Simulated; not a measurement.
Data:

GdAl2Si2:
```yaml
crystal:
  lattice:
    - [4.21411, 0.00000, 0.00000]
    - [-2.10705, 3.64952, 0.00000]
    - [0.00000, 0.00000, 6.63928]
  atoms:
    - { symbol: Gd, position: [0.00000, 0.00000, 0.00000] }
    - { symbol: Al, position: [0.33333, 0.66667, 0.64317] }
    - { symbol: Al, position: [0.66667, 0.33333, 0.35683] }
    - { symbol: Si, position: [0.33333, 0.66667, 0.26111] }
    - { symbol: Si, position: [0.66667, 0.33333, 0.73889] }
```
The run is spin-polarised; directions of the spins, atom by atom: ↑ 0 0 0 0.

This is the PBE-relaxed structure.

All from plane-wave PAW PBE, unless another level is named. Estimate the electronic character.

metallic (no gap).

Next, the density of states at the Fermi level?

0.46 states/eV per atom (mean over ±0.08 eV).

Next, the formation energy from the elements (no fitted shifts)?

-0.39 eV/atom.

Space group P-3m1. The workflow started from an entry of the Crystallography Open Database (COD). Its standing as an ambient phase is unchecked. Symmetry was held in the PBE relaxation; whether a distortion lowers the energy is not shown. The final state is ferromagnetic, chosen from 4 collinear starts compared on coarse meshes (ties went to the first, and starts can fall back to one state), not a proven ground state. The 4f shell is in the valence, and the state reached may lie above the lowest one. No Hubbard U is applied. The references are the lowest solids computed at this level, not always the standard phases. Spin–orbit coupling is left out wherever it is not named.

Potentials: the later of the program's two PAW sets.
